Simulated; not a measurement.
Consider the following.

EuSbAu:
```
CELL_PARAMETERS angstrom
      4.69786     0.00000     0.00000
     -2.34893     4.06847     0.00000
      0.00000     0.00000     8.45409
ATOMIC_POSITIONS crystal
  Sb 0.33333 0.66667 0.25000
  Sb 0.66667 0.33333 0.75000
  Au 0.33333 0.66667 0.75000
  Au 0.66667 0.33333 0.25000
  Eu 0.00000 0.00000 0.00000
  Eu 0.00000 0.00000 0.50000
```
The run is spin-polarised.

This is the r²SCAN-relaxed structure.

Question: All from DFT-r²SCAN with PAW potentials, unless another level is named. Give the magnetic order.

Answer: ferromagnetic.

Space group P6_3/mmc. The workflow started from an entry of the Crystallography Open Database (COD). Its standing as an ambient phase is unchecked. The r²SCAN relaxation kept the symmetry of its start; its stability against distortions is not shown here. Spin order of the final state: ferromagnetic, chosen from 2 collinear starts compared on coarse meshes (ties went to the first, and starts can fall back to one state), not a proven ground state. Caveat: open 4f shells can settle in a state that is not the lowest. Other orbital occupations within this spin state were not tried. No Hubbard U is applied. Scalar-relativistic: spin–orbit coupling is off unless named, which matters more the heavier the elements.

Potentials: the later of the program's two PAW sets.
